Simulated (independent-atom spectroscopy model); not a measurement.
**Ion backscattering of YbZnAu**

Material: YbZnAu, density 11.397 g/cm³ (from a DFT-relaxed cell). Simulated ion backscattering from a thin film (Rutherford cross sections with L'Ecuyer screening, mean atomic weights, no energy loss or resonances); ideal resolution, and atoms about as light as the ion give no peak.

Conditions: 2 MeV ⁴He ions, scattering angle 165°.

| energy (keV) | assignment | relative intensity | kinematic factor | cross section (b/sr) |
| --- | --- | --- | --- | --- |
| 1572 | Zn | 14.5 | 0.7858 | 1.19 |
| 1826 | Yb | 78.7 | 0.9131 | 6.47 |
| 1846 | Au | 100.0 | 0.9232 | 8.22 |

Q: How do the shares of the listed intensity compare with the atomic fractions?

A: Au: 51.8 % of the intensity, 33.3 % of the atoms; Yb: 40.7 % of the intensity, 33.3 % of the atoms; Zn: 7.5 % of the intensity, 33.3 % of the atoms. The Rutherford cross section grows roughly as Z².
